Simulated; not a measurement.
## Two states of MnF2

```
Mn F
1.0
     4.63880    0.00000    0.00000
     0.00000    4.63880    0.00000
     0.00000    0.00000    3.09030
Mn F
2 4
Direct
  0.00000 0.00000 0.00000
  0.50000 0.50000 0.50000
  0.30350 0.30350 0.00000
  0.19650 0.80350 0.50000
  0.69650 0.69650 0.00000
  0.80350 0.19650 0.50000
```

Method: r2SCAN, with U = 4.66 eV and J = 1.0 eV on Mn d (all-electron-ortho-atomic projectors); PAW, plane waves to 500 eV, 4×4×6 Γ-centred mesh, fermi-dirac occupations (width 0.1 eV), atoms fixed.

State A: Mn1 along (0.00, 0.00, 1.00), Mn2 along (0.00, 0.00, -1.00) (spinors with spin-orbit coupling). State B: Mn1 along (0.00, 0.00, 1.00), Mn2 along (0.00, 0.00, 1.00) (spinors with spin-orbit coupling).

**Question.** Compare the two self-consistent states.

**Answer.** State A is lower by 11.0 meV an atom at zero smearing.

```csv
state,free energy (meV/atom),largest moment in a small sphere (μB),net moment (μB/cell),gap on mesh (eV),pressure (GPa),largest force (eV/Å)
A,0.0,4.34,0.00,4.24,26.8,0.30
B,11.0,4.38,10.00,2.76,27.7,0.26
```

Origin: a known structure type with other elements, at an estimated volume, so it need not be a known compound. Caveats: atoms or cell far from equilibrium.

Time and hardware: of two timed runs behind this (inputs of 6 atoms), the shorter took 77 s of wall time and the longer 1.8 min, on 2 threads (processor not recorded). The program was a development build.
